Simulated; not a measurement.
## Relaxing AuCu3-type GdMn3

Method: PBE+U (U_eff = 6 eV on Gd 4f), scalar-relativistic; collinear spin; PAW, 420 eV, Γ-centred 8×8×8 mesh, 0.05 eV Gaussian smearing; PAW files: the program's generated set soft_2.

The cell came from substitution into a structure type; whether the compound takes it is for experiment to say.

The first cell:

```
Gd Mn
1.0
     4.03429    0.00000    0.00000
     0.00000    4.03429    0.00000
     0.00000    0.00000    4.03429
Gd Mn
1 3
Direct
  0.00000 0.00000 0.00000
  0.00000 0.50000 0.50000
  0.50000 0.50000 0.00000
  0.50000 0.00000 0.50000
```

Moments typed, the run going on from the state of an earlier one (μB, in the order of the atoms): 7.0, 3.5, 3.5, 3.5.

The first steps of the search for zero pressure:

| run | level | k-mesh | kind | V (Å³/atom) | P (GPa) | gap on the mesh (eV) | largest moment (μB) |
| --- | --- | --- | --- | --- | --- | --- | --- |
| 1 | PBE+U | 6×6×6 | fixed cell | 16.41 | 6.2 | metal | 7.18 |
| 2 | PBE+U | 6×6×6 | fixed cell | 17.09 | 2.4 | metal | 7.21 |

**Question.** At which volume does PBE+U reach zero pressure?

**Answer.** 17.62 Å³/atom, about 7.3 % over the start.

The steps that followed:

| run | level | k-mesh | kind | V (Å³/atom) | P (GPa) | E − E(final) (meV/atom) | gap on the mesh (eV) | largest moment (μB) |
| --- | --- | --- | --- | --- | --- | --- | --- | --- |
| 3 | PBE+U | 6×6×6 | fixed cell | 17.62 | -0.2 | – | metal | 7.24 |
| 4 | PBE+U | 8×8×8 | fixed cell | 17.62 | 0.0 | 0.0 | metal | 7.23 |

Cell and atoms are those of this level's equilibrium.

The final structure (symmetry read at 0.01 Å). It takes space group Pm-3m (No. 221, cubic). Conventional cell: a = 4.131 Å, b = 4.131 Å, c = 4.131 Å, α = 90.00°, β = 90.00°, γ = 90.00°. Gd (site symmetry m-3m) has 12 Mn at 2.92 Å as nearest neighbours. Mn (site symmetry 4/mmm) is surrounded by 4 Gd at 2.92 Å and 8 Mn at 2.92 Å. (Neighbours are counted to 15 % beyond the shortest distance.)

- Of 4 converged starts of the open shells, 4 reached the lowest state found.
- Among 9 magnetic starts the lowest energy, to 0.5 meV/atom, came from: as typed; ferrimagnetic in the cell, signs +---; small parallel starting moments. The next state (ferrimagnetic in the cell, signs ++--) lies 81.2 meV/atom higher.
- At the final geometry the gap, band path included, is zero (metallic) and the site spin moments are Gd 7.23; Mn -3.38 μB.
- The equation of state gives B0 = 78 GPa.
- The runs in the table took roughly 0.9 core-minutes.

Open d and f shells can converge to several self-consistent states; this is the one that the run reached. These numbers lack spin–orbit coupling. Site moments are of spin, integrated over atomic spheres.
